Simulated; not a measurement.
According to the unnamed program at the PBE level (PAW), Cs in the fcc (Cu type) structure (Fm-3m) relaxes to a = 7.760 Å. Cs has 12 nearest neighbours from 5.49 Å (cuboctahedral).

Electronic character: metallic (no gap).

The first step of the workflow began from a Materials Project structure, measured or hypothetical; the Crystallography Open Database files this formula in space group No. 225, but the cells were not matched. It is not the phase usual at ambient conditions (space group No. 229). The cell was relaxed with PBE under the symmetry of its start; whether a distortion lowers the energy is not shown. Spin–orbit coupling is left out wherever it is not named.

Potentials: the later of the program's two PAW sets.
